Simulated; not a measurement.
A starting guess for PtC:

```yaml
crystal:
  lattice:
    - [0.00000, 2.42565, 2.42565]
    - [2.42565, 0.00000, 2.42565]
    - [2.42565, 2.42565, 0.00000]
  atoms:
    - { symbol: Pt, position: [0.00000, 0.00000, 0.00000] }
    - { symbol: C, position: [0.25000, 0.25000, 0.25000] }
```

Question: What pressure does PBE in a plane-wave PAW code find here?

Answer: -15.2 GPa.

Question: Cell and atoms are relaxed under the start's symmetry. What changes?

Answer: The volume shrinks by 8.2 % and the energy changes by -60 meV/atom; space group F-43m. Structure at the end of this first relaxation, on a coarse k-mesh:
```yaml
crystal:
  lattice:
    - [0.00000, 2.35776, 2.35776]
    - [2.35776, 0.00000, 2.35776]
    - [2.35776, 2.35776, 0.00000]
  atoms:
    - { symbol: Pt, position: [0.00000, 0.00000, 0.00000] }
    - { symbol: C, position: [0.25000, 0.25000, 0.25000] }
```

The start of the workflow was typed in or built on a structure type; neither database checked (COD, Materials Project) lists it. Its standing as an ambient phase is unchecked. The cell was relaxed with PBE under the symmetry of its start; whether a distortion lowers the energy is not shown. The run is not spin-polarised. Its formation energy is positive at this level, so the cell may be metastable or incomplete. Spin–orbit coupling is left out wherever it is not named.

Potentials: the earlier of the program's two PAW sets.
